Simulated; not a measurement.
Rb₂NaAlF₆ in space group Fm-3m (No. 225; Rb on 8c, Na on 4b, Al on 4a, F on 24e) under volume change, the unnamed program at the r²SCAN level (PAW), atoms relaxed at each volume with the cell held cubic.

```csv
V (Å³/atom),E − E(relaxed) (meV/atom),P (GPa),gap on the k-mesh (eV)
12.876,22.2,6.16,8.93
13.301,9.2,3.73,8.65
13.725,2.2,1.68,8.39
14.150,0.0,0.01,8.15
14.574,1.9,-1.35,7.93
14.999,7.0,-2.48,7.72
15.423,14.8,-3.39,7.52
```

**Question.** What does a third-order Birch–Murnaghan fit give for V₀, B₀ and B′?

**Answer.** V₀ = 14.15 Å³/atom, B₀ = 50.2 GPa, B′ = 5.5.

**Question.** How does the gap respond to pressure near equilibrium?

**Answer.** dE_g/d ln V ≈ -7.8 eV, so dE_g/dP = −(dE_g/d ln V)/B₀ ≈ 150 meV/GPa (for the gap sampled on this mesh).

The first step of the workflow began from a Materials Project structure, measured or hypothetical; the Crystallography Open Database copy checked does not list it. Its standing as an ambient phase is unchecked. The r²SCAN relaxation kept the symmetry of its start; its stability against distortions is not shown here. Spin–orbit coupling is left out wherever it is not named.

Potentials: the later of the program's two PAW sets.
